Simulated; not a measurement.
## Computed properties of NbO2

NbO2:
```cif
data_Nb3O6
_chemical_formula_sum 'Nb3 O6'
_space_group_name_H-M_alt 'R-3m :H'
_space_group_IT_number 166
_space_group_name_Hall '-R 3 2"'
_cell_length_a 3.06697
_cell_length_b 3.06697
_cell_length_c 16.10339
_cell_angle_alpha 90.000
_cell_angle_beta 90.000
_cell_angle_gamma 120.000
loop_
_atom_site_label
_atom_site_type_symbol
_atom_site_symmetry_multiplicity
_atom_site_Wyckoff_symbol
_atom_site_fract_x
_atom_site_fract_y
_atom_site_fract_z
_atom_site_occupancy
Nb1 Nb 3 a 0.00000 0.00000 0.00000 1
O1 O 6 c 0.00000 0.00000 0.26557 1
```
(The calculation used a cell of 3 atoms; values per cell refer to that cell.)

Space group R-3m (No. 166); conventional cell a = 3.067 Å, b = 3.067 Å, c = 16.103 Å, α = 90.00°, β = 90.00°, γ = 120.00°.

Method: DFT-PBE with PAW potentials. Structure relaxed to zero pressure with the same functional. Other levels are named where they apply.

**Cell and energy**

Volume per atom: 14.58 Å³
Density: 4.74 g/cm³
Formation energy from the elements (no fitted shifts): -2.24 eV/atom

**Electronic structure**

- Electronic character: metallic (no gap)
- Density of states at the Fermi level: 1.3 states/eV per atom (mean over ±0.08 eV)

The cell is a constructed one: a structure type filled with these elements; neither database checked (COD, Materials Project) lists it. COD files the formula under space group No. 88, so this cell is another polymorph or a model. Whether it is the stable phase at ambient conditions was not checked. The PBE relaxation kept the symmetry of its start; its stability against distortions is not shown here. The run is not spin-polarised. A crystal of weakly bound layers computed without a dispersion correction: the cell and the soft elastic constants depend strongly on that. With an odd number of electrons in the cell and no spin polarisation, the count alone makes it a metal. The references are the lowest solids computed at this level, not always the standard phases (solids in place of the gases). Scalar-relativistic: spin–orbit coupling is off unless named, which matters more the heavier the elements.

Potentials: the later of the program's two PAW sets.
